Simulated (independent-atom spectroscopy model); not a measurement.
## TaNi₃: electron backscattering and penetration

Material: TaNi₃, density 12.09 g/cm³ (from a cell in the Crystallography Open Database). Monte Carlo simulation with 6000 electron tracks, free-atom Dirac elastic cross sections and the Joy-Luo stopping power; no straggling, secondaries or channelling.

Input settings:

```yaml
task: "sem"
elements: ["Ta", "Ni"]
counts: [1, 3]
density: 12.09   # g/cm^3
beam_energy: [7, 30, 50]   # keV
tilt: 45   # deg
```

Beam tilt 45° from the normal.

```
beam (keV)  backscatter coefficient  mean exit energy / beam energy  depth holding 99 % of tracks (nm)  median deposition depth (nm)  radius holding 90 % of exits (nm)
         7                     0.46                            0.75                                140                            37                                 78
        30                     0.50                            0.77                               1400                           380                                810
        50                     0.50                            0.78                               3200                           900                               1800
```

Run: 2.4 s of CPU time on 1 thread of Intel(R) Xeon(R) Processor @ 2.60GHz (shared host), peak memory 0.87 GiB.
